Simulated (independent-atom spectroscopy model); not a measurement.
Simulated ion backscattering from a thin film (Rutherford cross sections with L'Ecuyer screening, mean atomic weights, no energy loss or resonances); ideal resolution, and atoms about as light as the ion give no peak. Conditions: 1 MeV ⁴He ions, scattering angle 120°.

Question: Every element of the compound shows at least one peak. Which elements are present, and in what ratio?

```csv
energy (keV),relative intensity
134,2.7
464,24.1
526,12.5
803,100.0
```

In this model the signal per atom, relative to the largest, is 0.00904 for the peak at 134, 0.0963 for the peak at 464, 0.125 for the peak at 526, 1.00 for the peak at 803.

Answer: Li₆Mn₂O₅F₂. Assignments: 134 Li, 464 O, 526 F, 803 Mn. Intensity over signal per atom gives Li 2.7/0.00904 ≈ 300, O 24.1/0.0963 ≈ 250, F 12.5/0.125 ≈ 100, Mn 100.0/1.00 ≈ 100, in the ratio 6 : 5 : 2 : 2.
